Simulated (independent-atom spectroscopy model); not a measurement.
# Data sheet for EuClF from an independent-atom model

Density 5.892 g/cm³ (from a DFT-relaxed cell); formula mass 206 g/mol; mass fractions Eu 73.6 %, Cl 17.2 %, F 9.2 %.

**X-ray optical constants.** With n = 1 − δ + iβ, δ and β are computed by summing Henke factors over the formula unit; they are rough near edges. The attenuation length counts photoabsorption alone, and no critical angle is given where β exceeds 0.3 δ.

| hν (eV) | δ | β | attenuation length (μm) | critical angle (°) |
| --- | --- | --- | --- | --- |
| 392.4 | 3.726e-03 | 1.792e-03 | 0.140 | – |
| 559 | 2.010e-03 | 6.923e-04 | 0.255 | – |
| 1253.6 | 4.351e-04 | 3.298e-04 | 0.239 | – |
| 2320 | 1.799e-04 | 4.561e-05 | 0.932 | 1.09 |
| 4510.8 | 4.935e-05 | 5.557e-06 | 3.94 | 0.569 |
| 6403.8 | 2.353e-05 | 1.586e-06 | 9.72 | 0.393 |
| 9251.7 | 1.200e-05 | 1.571e-06 | 6.79 | 0.281 |
| 11300 | 8.225e-06 | 7.649e-07 | 11.4 | 0.232 |
| 22300 | 2.116e-06 | 6.113e-08 | 72.4 | 0.118 |

The total electron density is 1.53 per Å³.

**Electron mean free paths.** Calculated: TPP-2M for λ, Dirac partial waves of free atoms for elastic scattering, and the effective attenuation length L = λ(1 − 0.738 ω), ω being the single-scattering albedo. The TPP-2M gap parameter is set to 0, which shortens the paths if the solid is an insulator. Both formulas are extrapolated above 2 keV.

TPP-2M valence count per formula unit: 22; free-electron plasmon energy 22.8 eV.

```tsv
energy (eV)	inelastic λ (nm)	elastic (nm)	transport (nm)	albedo	attenuation length (nm)
100	0.492	0.311	1.03	0.323	0.374
500	1.13	0.755	3.14	0.266	0.912
700	1.44	0.901	4.32	0.250	1.17
952	1.81	1.07	6.02	0.231	1.50
2000	3.21	1.65	14.8	0.178	2.79
3000	4.45	2.11	25.5	0.149	3.96
3200	4.69	2.20	27.9	0.144	4.19
5000	6.78	2.92	52.3	0.115	6.20
```

**X-ray fluorescence.** Calculated with the Sherman equation for a thick sample under monochromatic light: primary fluorescence only, ideal detector. Only a fixed set of main lines is modelled (Kα, Kβ; from Sc Lℓ, Lη, Lα, Lβ1-4,6,15, Lγ1-3; from Gd Mα and Mβ, which are rough), and Siegbahn partners within 80 eV are merged at their weighted mean. Lines under 1 keV or 0.3 % are left out.

Conditions: 17.479 keV photons, incidence 45°, take-off 45° from the surface.

```csv
energy (keV),assignment,relative intensity,depth (μm)
2.622,"Cl Kα1,2",1.3,0.86
5.177,Eu Lℓ,3.1,3.4
5.817,Eu Lη,1.6,4.4
5.843,"Eu Lα1,2",100.0,4.4
6.438,Eu Lβ4,13.2,5.4
6.457,Eu Lβ1,75.0,5.5
6.571,Eu Lβ3,19.8,5.7
6.617,Eu Lβ6,1.2,5.7
6.844,"Eu Lβ2,15",23.2,6.1
7.484,Eu Lγ1,8.7,3.7
7.784,"Eu Lγ2,3",4.5,3.1
```

The depth is the 1/e sampling depth of each line in this geometry.
